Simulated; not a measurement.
# Data sheet: B2CO (DFT)

B2CO:
```xyz
4
Lattice="2.6447 0.0000 0.0000 0.0000 2.6447 0.0000 0.0000 0.0000 3.6511" Properties=species:S:1:pos:R:3 pbc="T T T"
B      0.0000     1.3224     0.8374
B      1.3224     0.0000     2.8137
C      0.0000     0.0000     0.0000
O      1.3224     1.3224     1.8255
```

Space group P-4m2 (No. 115); conventional cell a = 2.6447 Å, b = 2.6447 Å, c = 3.6511 Å, α = 90.00°, β = 90.00°, γ = 90.00°.

Method: plane-wave PAW PBEsol. Geometry: relaxed at this level of theory. Other levels are named where they apply.

### Cell and energy

- Volume per atom = 6.38 Å³
- Density = 3.23 g/cm³
- Formation energy from the elements (no fitted shifts) = -0.90 eV/atom

### Electronic structure

* **Band gap**: 1.57 eV (indirect)
* **Valence-band maximum**: at Γ
* **Conduction-band minimum**: at M
* **Smallest direct gap on the standard path**: 2.31 eV
* **Electron effective mass**: 0.33, 0.33, 0.36 mₑ (principal values)
* **Hole effective mass, band 1 of 2 at the edge**: 20 along x, 0.72 along z (mₑ)
* **Hole effective mass, band 2 of 2 at the edge**: 0.37 along x, 0.72 along z (mₑ)
* **HSE06 gap on the PBEsol cell**: 2.94 eV

### Mechanics

Bulk modulus (Birch–Murnaghan fit): 2950 kbar
Pressure derivative B′: 3.7
Elastic constants (relaxed ions, GPa): C11 = 711, C12 = 44.2, C13 = 145, C33 = 564, C44 = 188, C66 = 247
Mechanical stability: stable (all eigenvalues of C positive)
Hill bulk and shear moduli: 295 and 229 GPa
Young's modulus: 546 GPa
Poisson's ratio: 0.19
Debye temperature from the elastic constants: 1490 K
Piezoelectric stress constants (proper, relaxed ions, C/m²): e15 = -3.80, e24 = 3.80, e31 = -1.35, e32 = 1.35

### Dielectric response

- Electronic dielectric constant ε∞ (DFPT): 5.07 (xx = yy), 5.20 (zz)
- Static dielectric constant ε0 (ions relaxed, cell fixed): 14.0 (xx = yy), 9.40 (zz)
- Born charges (a third of the trace): B +2.05, C -1.97, O -2.12 e
- Largest static χ(2) component: 8.7 pm/V

### Phonons

Highest zone-centre frequency (without LO–TO term): 1202 cm⁻¹
Zone-centre stability: no imaginary mode at Γ
Dynamical stability on the path: stable (no imaginary branch)
Zero-point energy: 135.9 meV/atom
Vibrational entropy at 300 K: 5.8 J/(K·mol of atoms)

The start of the workflow was typed in or built on a structure type; neither database checked (COD, Materials Project) lists it. Its standing as an ambient phase is unchecked. The cell was relaxed with PBEsol under the symmetry of its start. Signs of piezoelectric constants follow the polarity of the cell as given. The references are the lowest solids computed at this level, not always the standard phases (solids in place of the gases).

Potentials: the earlier of the program's two PAW sets. The files were generated under PBE; for other functionals the program regenerates the frozen cores, and for LDA and PBEsol the local potential too.
